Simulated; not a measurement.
TaSiAs: the relaxed cell by functional

The starting cell is an entry of the Crystallography Open Database (1985):

```xyz
6
Lattice="3.4990 0.0000 0.0000 0.0000 3.4990 0.0000 0.0000 0.0000 7.8570" Properties=species:S:1:pos:R:3 pbc="T T T"
Ta    1.7495    0.0000    2.0114
Ta    0.0000    1.7495    5.8456
Si    0.0000    0.0000    0.0000
Si    1.7495    1.7495    0.0000
As    1.7495    0.0000    4.7849
As    0.0000    1.7495    3.0721
```

Atoms and cell were relaxed at zero pressure with plane-wave PAW DFT (one set of PAW datasets, made under PBE, for all functionals; 420 eV, r2SCAN 500 eV; 9×9×4 Γ-centred mesh, fermi-dirac occupations of width 0.100 eV; no spin polarisation, no spin-orbit coupling, no dispersion correction), keeping the symmetry (P4/nmm, No. 129).

Four functionals were used, LDA, PBEsol, PBE and r2SCAN. Their relaxed conventional cells, unnamed:

```json
{"run": "A", "a (Å)": "3.480", "c (Å)": "7.843", "volume (Å³/atom)": "15.83"}
{"run": "B", "a (Å)": "3.458", "c (Å)": "7.791", "volume (Å³/atom)": "15.53"}
{"run": "C", "a (Å)": "3.517", "c (Å)": "7.921", "volume (Å³/atom)": "16.32"}
{"run": "D", "a (Å)": "3.504", "c (Å)": "7.868", "volume (Å³/atom)": "16.10"}
```

Question: Which run is LDA's and which PBE's?

Answer: B is LDA, which overbinds and gives the smallest cell, and C is PBE, as a rule the largest. Of the two between, A is PBEsol and D is r2SCAN, an order that varies from crystal to crystal. Formation energies in eV an atom: LDA -0.598, PBEsol -0.593, PBE -0.511, r2SCAN -0.545.

Caveats: each relaxation keeps the start's symmetry, so a distorted cell may lie lower; computed cells are at 0 K with fixed nuclei; no spin-orbit coupling, which moves formation energies of heavy elements; formation energies are at zero smearing against the elements' usual phases under the same functional, gases as free molecules, uncorrected.

Time and hardware: 5 timed runs behind this (inputs of 6 atoms) took 26 to 46 s of wall time each (median 30 s), on 2 threads of Intel Xeon Platinum 8488C (Sapphire Rapids). Launch command: `dft run input.yaml --threads 2 --pin off --max-ram 5632MiB --backend cpu --events-out ev --progress --plain --runs-dir out`. The hosts were shared, so the times are rough. The program was a development build.
